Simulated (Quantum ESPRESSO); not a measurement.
¹¹⁹Sn Mössbauer quadrupole splitting in SnH₈(NCl₃)₂

```
CELL_PARAMETERS angstrom
      0.00000     5.04447     4.89463
      5.04447     0.00000     4.89463
      5.04447     5.04447     0.00000
ATOMIC_POSITIONS crystal
  Sn 0.00000 0.00000 0.00000
  H  0.30721 0.07103 0.31088
  H  0.69279 0.92897 0.68912
  H  0.68912 0.68912 0.69279
  H  0.31088 0.31088 0.30721
  H  0.07103 0.30721 0.31088
  H  0.92897 0.69279 0.68912
  H  0.68912 0.68912 0.92897
  H  0.31088 0.31088 0.07103
  N  0.25000 0.25000 0.25000
  N  0.75000 0.75000 0.75000
  Cl 0.24441 0.75559 0.24441
  Cl 0.75559 0.24441 0.75559
  Cl 0.24441 0.75559 0.75559
  Cl 0.75559 0.24441 0.24441
  Cl 0.25054 0.25054 0.74946
  Cl 0.74946 0.74946 0.25054
```
The cell was made here from a computed Materials Project entry: strained by -2 % along the cube axis and by +1 % across it, atoms relaxed (PBE without dispersion, pw.x of a modified build of Quantum ESPRESSO, symmetry kept). The parent is SnH8(NCl3)2 in Fm-3m; whether this form has been observed was not checked. Stability against distortions was not tested.

Cores are frozen. Against all-electron runs on small test molecules, this scheme's |Vzz| missed by −3 to +1 % on H, −3 to −9 % on Cl. Sn had no test against all-electron runs. Spin–orbit coupling is left out, a limit on Sn.

Question: Which quadrupole splittings follow from PBE PAW (JTH datasets; density from pw.x of Quantum ESPRESSO, gradients reconstructed from it by a script) (30 Ha, k-mesh 4×4×4 through Γ), with |Q| = 0.132 barn for the excited I = 3/2 Mössbauer level and E_γ = 23.875 keV? Use Δ = ½|eQVzz|(1 + η²/3)^½ c/E_γ, as seen without magnetic splitting.

Answer: 
```tsv
site	Vzz (10²¹ V/m²)	η	Δ (mm/s)
Sn (atom 1)	-1.10	0.00	0.09
```
